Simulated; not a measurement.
Task: Each is relaxed and computed with r²SCAN in a plane-wave PAW code. Which is the only one with a gap?
A. GePd5, C2/m (Pearson symbol mS24)
B. FeGe, C2/m (Pearson symbol mS16)
C. VAs2, C2/m (V on 4i, As on 4i, As on 4i)
D. Cs3Se2O8, C2/m (Pearson symbol mS26)

Result: D, Cs3Se2O8, C2/m (Pearson symbol mS26). Cs3Se2O8: gap 1.32 eV (a hypothetical cell, the acid salt Cs3H(SeO4)2 without its hydrogen: one electron short of closed-shell selenate, hence 1 μB per cell, and the gap is not that of the real salt); FeGe: metal; VAs2: metal; GePd5: metal. Spin orders computed, not proven ground states: Cs3Se2O8, C2/m (Pearson symbol mS26) ferromagnetic; FeGe, C2/m (Pearson symbol mS16) ferromagnetic. Standing as an ambient phase not checked: Cs3Se2O8, C2/m (Pearson symbol mS26); FeGe, C2/m (Pearson symbol mS16); VAs2, C2/m (V on 4i, As on 4i, As on 4i); GePd5, C2/m (Pearson symbol mS24). All cells were relaxed under the symmetry of their starts (and spin orders); stability against distortions was not tested throughout. Rows with no word on spin ran without spin polarisation. Scalar-relativistic: spin–orbit coupling is off unless named, which matters more the heavier the elements.

Potentials: the later of the program's two PAW sets.
